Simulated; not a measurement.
HoGa3, first-principles data

HoGa3:
```
CELL_PARAMETERS angstrom
      4.20705     0.00000     0.00000
      0.00000     4.20705     0.00000
      0.00000     0.00000     4.20705
ATOMIC_POSITIONS crystal
  Ho 0.00000 0.00000 0.00000
  Ga 0.00000 0.50000 0.50000
  Ga 0.50000 0.00000 0.50000
  Ga 0.50000 0.50000 0.00000
```
Starting moments (μB, in the order of the atoms Ho Ga Ga Ga): 4.0 0.0 0.0 0.0.

Space group Pm-3m (No. 221), Cu3Au type; conventional cell a = b = c = 4.207 Å, α = β = γ = 90.00°.

Method: r²SCAN (plane waves, PAW). The cell and atoms are relaxed at this level. Other levels are named where they apply.

**Cell and energy**

- Volume per atom: 18.62 Å³
- Density: 8.34 g/cm³

**Electronic structure**

- Electronic character: metallic (no gap)
- Density of states at the Fermi level: 0.60 states/eV per atom (mean over ±0.08 eV)

**Magnetism**

- Magnetic order = ferromagnetic
- Net moment = 0.98 μB per atom
- The moment is spin only: the large orbital moment of Ho's 4f shell is left out, so it is not to be compared with measured total moments.

The workflow started from an entry of the Crystallography Open Database (COD), which files this formula under 2 space groups. Whether it is the stable phase at ambient conditions was not checked. The r²SCAN relaxation kept the symmetry of its start; its stability against distortions is not shown here. Spin order of the final state: ferromagnetic, the only order run, not a proven ground state. The cell computed holds one magnetic atom, so no antiferromagnetic order was within reach. The 4f shell is in the valence, and the state reached may lie above the lowest one. Other orbital occupations within this spin state were not tried. No Hubbard U is applied. Scalar-relativistic: spin–orbit coupling is off unless named, which matters more the heavier the elements.

Potentials: the later of the program's two PAW sets.
